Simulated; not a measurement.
A relaxation of cell and atoms of Mo3Se2S4 on the sites of Eu3S2F4 (No. 139) with a plane-wave code, at the level PBEsol. The start is a rough guess from atomic radii.

```yaml
crystal:
  lattice:
    - [-2.3738781, 2.3738781, 11.65279208]
    - [2.3738781, -2.3738781, 11.65279208]
    - [2.3738781, 2.3738781, -11.65279208]
  atoms:
    - { symbol: Mo, position: [0.0, 0.0, 0.0] }
    - { symbol: Mo, position: [0.657659, 0.657659, 0.0] }
    - { symbol: Mo, position: [0.342341, 0.342341, 0.0] }
    - { symbol: Se, position: [0.802796, 0.802796, 0.0] }
    - { symbol: Se, position: [0.197204, 0.197204, 0.0] }
    - { symbol: S, position: [0.570112, 0.070112, 0.5] }
    - { symbol: S, position: [0.070112, 0.570112, 0.5] }
    - { symbol: S, position: [0.429888, 0.929888, 0.5] }
    - { symbol: S, position: [0.929888, 0.429888, 0.5] }
kpoints:
  mp_grid: { grid: [6, 6, 6] }
hamiltonian:
  xc: pbesol
scf:
  occupations: { method: fermi_dirac, width: 0.03 }
relax:
  f_tol: 0.01
  cell: {}
  max_steps: 120
```

The trajectory has 11 recorded frames, each with fractional positions and then forces in eV/Å along x, y and z. The last, and any step after a large change of cell, is solved on a basis re-selected at its cell; pressure is positive in compression.

Step 1: energy 0.0 meV/atom from step 1, largest force component 1.708 eV/Å, pressure -22.71 GPa; a = 12.127 Å, b = 12.127 Å, c = 12.127 Å, α = 157.42°, β = 157.42°, γ = 32.14°
```
Mo 0.0000 0.0000 0.0000     0.000   0.000   0.000
Mo 0.6577 0.6577 0.0000     0.000   0.000  -1.708
Mo 0.3423 0.3423 0.0000     0.000   0.000   1.708
Se 0.8028 0.8028 0.0000     0.000   0.000  -0.694
Se 0.1972 0.1972 0.0000     0.000   0.000   0.694
S  0.5701 0.0701 0.5000     0.000   0.000   0.131
S  0.0701 0.5701 0.5000     0.000   0.000   0.131
S  0.4299 0.9299 0.5000     0.000   0.000  -0.131
S  0.9299 0.4299 0.5000     0.000   0.000  -0.131
```

Step 2: energy -625.6 meV/atom from step 1, largest force component 1.845 eV/Å, pressure -23.88 GPa; a = 11.527 Å, b = 11.527 Å, c = 11.527 Å, α = 157.35°, β = 157.35°, γ = 32.24°
```
Mo 0.0000 0.0000 0.0000     0.000   0.000   0.000
Mo 0.6539 0.6539 0.0000     0.000   0.000  -1.845
Mo 0.3461 0.3461 0.0000     0.000   0.000   1.845
Se 0.8006 0.8006 0.0000     0.000   0.000  -0.680
Se 0.1994 0.1994 0.0000     0.000   0.000   0.680
S  0.5702 0.0702 0.5000     0.000   0.000   0.528
S  0.0702 0.5702 0.5000     0.000   0.000   0.528
S  0.4298 0.9298 0.5000     0.000   0.000  -0.528
S  0.9298 0.4298 0.5000     0.000   0.000  -0.528
```

Step 3: energy -1191.4 meV/atom from step 1, largest force component 1.651 eV/Å, pressure -21.75 GPa; a = 10.939 Å, b = 10.939 Å, c = 10.939 Å, α = 157.27°, β = 157.27°, γ = 32.36°
```
Mo 0.0000 0.0000 0.0000     0.000   0.000   0.000
Mo 0.6496 0.6496 0.0000     0.000   0.000  -1.651
Mo 0.3504 0.3504 0.0000     0.000   0.000   1.651
Se 0.7990 0.7990 0.0000     0.000   0.000  -0.743
Se 0.2010 0.2010 0.0000     0.000   0.000   0.743
S  0.5721 0.0721 0.5000     0.000   0.000   0.771
S  0.0721 0.5721 0.5000     0.000   0.000   0.771
S  0.4279 0.9279 0.5000     0.000   0.000  -0.771
S  0.9279 0.4279 0.5000     0.000   0.000  -0.771
```

Problem. Estimate where the relaxation ends.

Solution.
Step 4: energy -1585.6 meV/atom from step 1, largest force component 0.822 eV/Å, pressure -11.52 GPa; a = 10.350 Å, b = 10.350 Å, c = 10.350 Å, α = 157.19°, β = 157.19°, γ = 32.48°
```
Mo 0.0000 0.0000 0.0000     0.000   0.000   0.000
Mo 0.6454 0.6454 0.0000     0.000   0.000   0.221
Mo 0.3546 0.3546 0.0000     0.000   0.000  -0.221
Se 0.7967 0.7967 0.0000     0.000   0.000  -0.822
Se 0.2033 0.2033 0.0000     0.000   0.000   0.822
S  0.5750 0.0750 0.5000     0.000   0.000   0.254
S  0.0750 0.5750 0.5000     0.000   0.000   0.254
S  0.4250 0.9250 0.5000     0.000   0.000  -0.254
S  0.9250 0.4250 0.5000     0.000   0.000  -0.254
```

Step 5: energy -1677.6 meV/atom from step 1, largest force component 0.573 eV/Å, pressure +6.77 GPa; a = 9.763 Å, b = 9.763 Å, c = 9.763 Å, α = 156.90°, β = 156.90°, γ = 32.90°
```
Mo 0.0000 0.0000 0.0000     0.000   0.000   0.000
Mo 0.6535 0.6535 0.0000     0.000   0.000  -0.375
Mo 0.3465 0.3465 0.0000     0.000   0.000   0.375
Se 0.7885 0.7885 0.0000     0.000   0.000   0.573
Se 0.2115 0.2115 0.0000     0.000   0.000  -0.573
S  0.5793 0.0793 0.5000     0.000   0.000   0.060
S  0.0793 0.5793 0.5000     0.000   0.000   0.060
S  0.4207 0.9207 0.5000     0.000   0.000  -0.060
S  0.9207 0.4207 0.5000     0.000   0.000  -0.060
```

Step 6: energy -1689.6 meV/atom from step 1, largest force component 0.482 eV/Å, pressure -1.50 GPa; a = 9.955 Å, b = 9.955 Å, c = 9.955 Å, α = 156.97°, β = 156.97°, γ = 32.80°
```
Mo 0.0000 0.0000 0.0000     0.000   0.000   0.000
Mo 0.6505 0.6505 0.0000     0.000   0.000   0.386
Mo 0.3495 0.3495 0.0000     0.000   0.000  -0.386
Se 0.7921 0.7921 0.0000     0.000   0.000  -0.482
Se 0.2079 0.2079 0.0000     0.000   0.000   0.482
S  0.5784 0.0784 0.5000     0.000   0.000  -0.057
S  0.0784 0.5784 0.5000     0.000   0.000  -0.057
S  0.4216 0.9216 0.5000     0.000   0.000   0.057
S  0.9216 0.4216 0.5000     0.000   0.000   0.057
```

Step 7: energy -1693.9 meV/atom from step 1, largest force component 0.039 eV/Å, pressure -0.48 GPa; a = 9.913 Å, b = 9.913 Å, c = 9.913 Å, α = 156.90°, β = 156.90°, γ = 32.90°
```
Mo 0.0000 0.0000 0.0000     0.000   0.000   0.000
Mo 0.6515 0.6515 0.0000     0.000   0.000   0.014
Mo 0.3485 0.3485 0.0000     0.000   0.000  -0.014
Se 0.7897 0.7897 0.0000     0.000   0.000   0.036
Se 0.2103 0.2103 0.0000     0.000   0.000  -0.036
S  0.5786 0.0786 0.5000     0.000   0.000   0.039
S  0.0786 0.5786 0.5000     0.000   0.000   0.039
S  0.4214 0.9214 0.5000     0.000   0.000  -0.039
S  0.9214 0.4214 0.5000     0.000   0.000  -0.039
```

Step 8: energy -1694.3 meV/atom from step 1, largest force component 0.076 eV/Å, pressure +0.15 GPa; a = 9.869 Å, b = 9.869 Å, c = 9.869 Å, α = 156.78°, β = 156.78°, γ = 33.07°
```
Mo 0.0000 0.0000 0.0000     0.000   0.000   0.000
Mo 0.6516 0.6516 0.0000     0.000   0.000   0.076
Mo 0.3484 0.3484 0.0000     0.000   0.000  -0.076
Se 0.7900 0.7900 0.0000     0.000   0.000  -0.015
Se 0.2100 0.2100 0.0000     0.000   0.000   0.015
S  0.5789 0.0789 0.5000     0.000   0.000  -0.038
S  0.0789 0.5789 0.5000     0.000   0.000  -0.038
S  0.4211 0.9211 0.5000     0.000   0.000   0.038
S  0.9211 0.4211 0.5000     0.000   0.000   0.038
```

Step 9: energy -1694.4 meV/atom from step 1, largest force component 0.009 eV/Å, pressure +0.03 GPa; a = 9.850 Å, b = 9.850 Å, c = 9.850 Å, α = 156.71°, β = 156.71°, γ = 33.18°
```
Mo 0.0000 0.0000 0.0000     0.000   0.000   0.000
Mo 0.6518 0.6518 0.0000     0.000   0.000  -0.002
Mo 0.3482 0.3482 0.0000     0.000   0.000   0.002
Se 0.7900 0.7900 0.0000     0.000   0.000  -0.009
Se 0.2100 0.2100 0.0000     0.000   0.000   0.009
S  0.5788 0.0788 0.5000     0.000   0.000  -0.003
S  0.0788 0.5788 0.5000     0.000   0.000  -0.003
S  0.4212 0.9212 0.5000     0.000   0.000   0.003
S  0.9212 0.4212 0.5000     0.000   0.000   0.003
```

Step 10: energy -1694.4 meV/atom from step 1, largest force component 0.001 eV/Å, pressure +0.01 GPa; a = 9.841 Å, b = 9.841 Å, c = 9.841 Å, α = 156.67°, β = 156.67°, γ = 33.24°
```
Mo 0.0000 0.0000 0.0000     0.000   0.000   0.000
Mo 0.6517 0.6517 0.0000     0.000   0.000   0.000
Mo 0.3483 0.3483 0.0000     0.000   0.000   0.000
Se 0.7900 0.7900 0.0000     0.000   0.000  -0.001
Se 0.2100 0.2100 0.0000     0.000   0.000   0.001
S  0.5788 0.0788 0.5000     0.000   0.000   0.001
S  0.0788 0.5788 0.5000     0.000   0.000   0.001
S  0.4212 0.9212 0.5000     0.000   0.000  -0.001
S  0.9212 0.4212 0.5000     0.000   0.000  -0.001
```

Step 11: energy -1693.9 meV/atom from step 1, largest force component 0.001 eV/Å, pressure +0.01 GPa; a = 9.841 Å, b = 9.841 Å, c = 9.841 Å, α = 156.67°, β = 156.67°, γ = 33.24°
```
Mo 0.0000 0.0000 0.0000     0.000   0.000   0.000
Mo 0.6517 0.6517 0.0000     0.000   0.000   0.000
Mo 0.3483 0.3483 0.0000     0.000   0.000   0.000
Se 0.7900 0.7900 0.0000     0.000   0.000  -0.001
Se 0.2100 0.2100 0.0000     0.000   0.000   0.001
S  0.5788 0.0788 0.5000     0.000   0.000   0.001
S  0.0788 0.5788 0.5000     0.000   0.000   0.001
S  0.4212 0.9212 0.5000     0.000   0.000  -0.001
S  0.9212 0.4212 0.5000     0.000   0.000  -0.001
```

In 10 steps the volume changed by -43.1 %; between the first SCF and the last, each on a basis chosen for its cell, the energy fell by 1694 meV an atom. Final cell: the symmetry is I4/mmm (No. 139, tetragonal); a = 3.980 Å, c = 18.860 Å in the conventional setting, 16.60 Å³ an atom. Around Mo lie 8 S at 2.48 Å; around Mo lie 4 S at 2.42 Å and 5 Se at 2.61–3.02 Å; around Se lie 5 Mo at 2.61–3.02 Å; around S lie 4 Mo at 2.42–2.48 Å.

Run as `dft run input.yaml --threads 4 --pin off --max-ram 4608MiB --backend cpu --events-out ev --progress --plain --runs-dir out`.

Problem. What wall time did it need on 4 threads of Arm Neoverse V2, on a shared host, load about 0.7 per core, and how much host memory at the peak?

Solution. About 66 s, with a peak of 0.9 GiB.

Values at 0 K without nuclear motion; spin polarisation is off, and the phase may be a hypothetical one.

Where bands overlap the cell is a metal at that level, and these k meshes limit energies, forces and stress. Overlaps of a few tenths of an eV in semilocal functionals can be an artefact that a hybrid or GW lifts.
